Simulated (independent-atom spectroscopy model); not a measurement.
Simulated for a thin foil from relativistic binary-encounter-Bethe cross sections with tabulated yields, Coster-Kronig feeding and branching; no absorption or detector response. Only a fixed set of main lines is modelled (Kα, Kβ; from Sc Lℓ, Lη, Lα, Lβ1-4,6,15, Lγ1-3; from Gd Mα and Mβ, which are rough), and Siegbahn partners within 80 eV are merged at their weighted mean. Lines under 0.5 % are left out. Conditions: 300 keV beam, spectrum up to 20 keV.

Task: Which composition gives this spectrum?

```
energy (keV)  relative intensity
       0.392                14.2
       1.037                 1.6
       1.068                0.61
       1.188                32.5
       1.219                13.8
       1.291                 1.8
       3.690               100.0
       4.013                12.6
       9.876                29.2
      10.980                 4.2
```

In this model the signal per atom, relative to the largest, is 0.426 for the peak at 0.392, 0.976 for the peak at 1.188, 1.00 for the peak at 3.690.

A. Ca₅Ge₂N₆
B. Ca₃GeN
C. CaGeN₂
D. Ca₂GeN

Result: B. Assignments: 0.392 N Kα1,2, 1.037 Ge Lℓ, 1.068 Ge Lη, 1.188 Ge Lα1,2, 1.219 Ge Lβ1, 1.291 Ge Lβ3,4, 3.690 Ca Kα1,2, 4.013 Ca Kβ1,3, 9.876 Ge Kα1,2, 10.980 Ge Kβ1,3. Intensity over signal per atom gives N 14.2/0.426 ≈ 33, Ge 32.5/0.976 ≈ 33, Ca 100.0/1.00 ≈ 100, in the ratio 1 : 1 : 3.
